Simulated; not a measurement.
InSb in space group P6_3mc (No. 186; In on 2b, Sb on 2b, In on 2a, Sb on 2a), DFT-PBEsol with PAW potentials, all energies at zero smearing, with the estimated change up to a 700 eV cutoff added, with one set of potentials and settings (totals compare only within such a set). Cell of 8 atoms (4 In, 4 Sb): -47735.122 eV.

| element | reference phase | E (eV/atom) |
|---|---|---|
| In | I4/mmm, 1 atoms in the cell | -5525.4724 |
| Sb | R-3m, 2 atoms in the cell | -6408.1643 |

Formation energy per atom, worked out: (-47735.122 − 4×(-5525.4724) − 4×(-6408.1643))/8 = -0.072 eV/atom (-7 kJ per mol of atoms), at 0 K, without zero-point energy or fitted corrections.

The start of the workflow was typed in or built on a structure type; neither database checked (COD, Materials Project) lists it. It is not the phase usual at ambient conditions (space group No. 216). The cell was relaxed with PBEsol under the symmetry of its start; of distortions, only those at the zone centre were tested. The references are the lowest solids computed at this level, not always the standard phases. Spin–orbit coupling is left out wherever it is not named.

Potentials: the earlier of the program's two PAW sets. The files were generated under PBE; for other functionals the program regenerates the frozen cores, and for LDA and PBEsol the local potential too.
